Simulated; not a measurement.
Each is relaxed and computed with DFT-r²SCAN with PAW potentials. Which is the only one with a gap?
A. BaGe3Pt, I4mm (Ba on 2a, Ge on 4b, Ge on 2a, Pt on 2a)
B. WC, rock salt
C. BaS, rock salt
D. HoSb, rock salt

C, BaS, rock salt. BaS: gap 2.58 eV (indirect); BaGe3Pt: metal; HoSb: metal; WC: metal. Caveat: open 4f shells can settle in a state that is not the lowest. Spin orders computed, not proven ground states: HoSb, rock salt ferromagnetic. Not the usual ambient phase: WC, rock salt. Standing as an ambient phase not checked: BaGe3Pt, I4mm (Ba on 2a, Ge on 4b, Ge on 2a, Pt on 2a); HoSb, rock salt. All cells were relaxed under the symmetry of their starts (and spin orders); stability against distortions was not tested throughout. Rows with no word on spin ran without spin polarisation. No Hubbard U is applied. Spin–orbit coupling is left out wherever it is not named.

Potentials: the later of the program's two PAW sets.
